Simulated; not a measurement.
Theory: DFT PBE, scalar-relativistic, plane waves, PAW. Settings: cutoff 420 eV, Γ-centred meshes spaced at most about 0.3 Å⁻¹ (2π included), Gaussian smearing. No spin polarisation.

All energies are static (0 K, no zero-point motion).

Two relaxed structures of MoW2S6:

A.

```yaml
crystal:
  lattice:
    - [2.76086, 1.59399, 7.76829]
    - [-2.76086, 1.59399, 7.76829]
    - [0.00000, -3.18797, 7.76829]
  atoms:
    - { symbol: Mo, position: [0.00000, 0.00000, 0.00000] }
    - { symbol: W, position: [0.33334, 0.33334, 0.33334] }
    - { symbol: W, position: [0.66666, 0.66666, 0.66666] }
    - { symbol: S, position: [0.40110, 0.73341, 0.06727] }
    - { symbol: S, position: [0.06727, 0.40110, 0.73341] }
    - { symbol: S, position: [0.73341, 0.06727, 0.40110] }
    - { symbol: S, position: [0.59889, 0.93273, 0.26659] }
    - { symbol: S, position: [0.26659, 0.59889, 0.93273] }
    - { symbol: S, position: [0.93273, 0.26659, 0.59889] }
```

B.

```yaml
crystal:
  lattice:
    - [2.76095, -4.78211, 0.00000]
    - [2.76095, 4.78211, 0.00000]
    - [-1.84081, 0.00000, 7.43609]
  atoms:
    - { symbol: Mo, position: [0.33355, 0.33355, 0.00067] }
    - { symbol: W, position: [0.66689, 0.00022, 0.00067] }
    - { symbol: W, position: [0.00022, 0.66689, 0.00067] }
    - { symbol: S, position: [0.26330, 0.59715, 0.78991] }
    - { symbol: S, position: [0.92945, 0.92945, 0.78991] }
    - { symbol: S, position: [0.59715, 0.26330, 0.78991] }
    - { symbol: S, position: [0.40381, 0.73767, 0.21142] }
    - { symbol: S, position: [0.06996, 0.06996, 0.21142] }
    - { symbol: S, position: [0.73767, 0.40381, 0.21142] }
```

Question: Which would you expect to be lower, and how large is the difference?

Answer: They are level within the accuracy (under 1 meV/atom apart). A has space group R32 (No. 155), 22.8 Å³/atom and a gap of 1.54 eV on its mesh; B has space group Cm (No. 8), 21.8 Å³/atom and a gap of 1.48 eV. In A, Mo is surrounded by 6 S at 2.42 Å and 6 W at 3.19 Å; around W lie 6 S at 2.42 Å, 3 Mo at 3.19 Å and 3 W at 3.19 Å; S has 2 W at 2.42 Å and 1 Mo at 2.42 Å. In B, Mo is surrounded by 6 S at 2.42 Å and 6 W at 3.19 Å; W has 6 S at 2.42 Å, 3 W at 3.19 Å and 3 Mo at 3.19 Å; around S on a site of symmetry 1 lie 2 W at 2.42 Å and 1 Mo at 2.42 Å; 3 more sites not described. Both come from invented guesses. Shaken at random and relaxed again, A came back. Shaken at random and relaxed again, B came back. Checks on B: phonons real on a 2×2×1 q mesh, imaginary between its points (to 15i cm⁻¹, which can come from the interpolation).

No dispersion correction is applied, so the spacing and binding between layers, chains or molecules are poorly described (R32, Cm), and this can change margins and order among such cells. Spin–orbit coupling, which can matter for W, is left out. Kohn–Sham gaps at this level usually fall short of measured ones.
